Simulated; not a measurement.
A geometry of TiCo away from equilibrium: step 4 of the relaxation of a relaxed TiCo cell displaced along its unstable phonon at q = (½, 0, 0) of its primitive reciprocal cell (77i cm⁻¹), largest move 0.15 Å. All values below come from PBE (plane waves to 420 eV, PAW, scalar-relativistic). Γ-centred k-mesh 5×10×6 on the run's cell (coarser than for final values), Fermi–Dirac smearing 0.05 eV. The plane waves were selected for a different cell earlier on the path.

```xyz
8
Lattice="7.3871 0.0752 -0.0257 -1.8142 3.1423 0.0000 -0.0179 -0.0103 5.2006" Properties=species:S:1:pos:R:3 pbc="T T T"
Ti     1.6642     1.6231     1.6678
Ti     5.9313     0.6673     1.6550
Ti    -0.3764     2.5398     3.5199
Ti     3.8907     1.5840     3.5071
Co     1.6197     1.5294     4.3682
Co     5.8279     0.6755     4.3553
Co    -0.2730     2.5316     0.8196
Co     3.9353     1.6777     0.8068
```

What forces act on the atoms (eV/Å)?


```json
[
 {"atom": "Ti1", "Fx": "0.27", "Fy": "0.79", "Fz": "0.00"},
 {"atom": "Ti2", "Fx": "0.82", "Fy": "-0.16", "Fz": "0.00"},
 {"atom": "Ti3", "Fx": "-0.82", "Fy": "0.16", "Fz": "0.00"},
 {"atom": "Ti4", "Fx": "-0.27", "Fy": "-0.79", "Fz": "0.00"},
 {"atom": "Co5", "Fx": "0.20", "Fy": "0.40", "Fz": "-0.10"},
 {"atom": "Co6", "Fx": "0.45", "Fy": "-0.02", "Fz": "-0.10"},
 {"atom": "Co7", "Fx": "-0.45", "Fy": "0.02", "Fz": "0.10"},
 {"atom": "Co8", "Fx": "-0.20", "Fy": "-0.40", "Fz": "0.10"}
]
```

The path ends in Pmmn (No. 59). No spin polarisation in the result. A magnetic state may lie lower.

The run could not lose the symmetry of its start, so the end can be a saddle point.

The end of the path is a generated cell of TiCo: the first start was made by placing the elements on the sites of a structure type, and the end was not matched to a known phase here, so it may be hypothetical. Known forms of TiCo include space group No. 221.
